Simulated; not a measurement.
## LiF: forces and stress

The cell: LiF in a typed cell, space group Fm-3m, 2 atoms, 8.06 Å³ an atom.

Lattice in Å, fractional positions:
```yaml
crystal:
  lattice:
    - [0.00000, 2.00500, 2.00500]
    - [2.00500, 0.00000, 2.00500]
    - [2.00500, 2.00500, 0.00000]
  atoms:
    - { symbol: Li, position: [0.00000, 0.00000, 0.00000] }
    - { symbol: F, position: [0.50000, 0.50000, 0.50000] }
```

DFT with all electrons, LAPW (development build of 0.2); PBE, scalar-relativistic, point nuclei, basis target 0.025 meV an atom. Sampling: 4×4×4 Γ-centred k-points, fixed occupations. No spin polarisation. With so few k-points the values aren't converged over the zone. Atoms are numbered as listed.

Q: What stress does this run give?

A: 
All forces vanish by symmetry or stay under 0.004 eV/Å.

Pressure 3.10 GPa; stress xx yy zz yz xz xy (GPa, compression positive): 3.10 3.10 3.10 0.00 0.00 0.00.

The PBE single point behind this (2 atoms in its input) took 3 s of wall time on one thread (processor not recorded). The command was `dft run in.yaml --backend cpu --pin off --plain --threads 1 --events-out e.ndjson --runs-dir o`. The host was shared with other jobs, which can slow a run.
